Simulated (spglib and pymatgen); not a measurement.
**Ta₂C in P-3m1**

Space group P-3m1 (No. 164); a = b = 3.115 Å, c = 4.939 Å, α = β = 90.00°, γ = 120.00°

```json
[
 {"atom": "Ta", "site": "2d", "symmetry": "3m.", "x": "0.3333", "y": "0.6667", "z": "0.2539"},
 {"atom": "C", "site": "1a", "symmetry": "-3m.", "x": "0.0000", "y": "0.0000", "z": "0.0000"}
]
```

**Question.** List all atoms of the conventional cell.

**Answer.** 3 atoms, in fractional coordinates:

```tsv
atom	x	y	z
Ta	0.3333	0.6667	0.2539
Ta	0.6667	0.3333	0.7461
C	0.0000	0.0000	0.0000
```

The structure is the DFT-relaxed one (GGA, GGA+U or r2SCAN) of Materials Project entry mp-7088. Worked out with spglib and pymatgen to 0.01 Å.
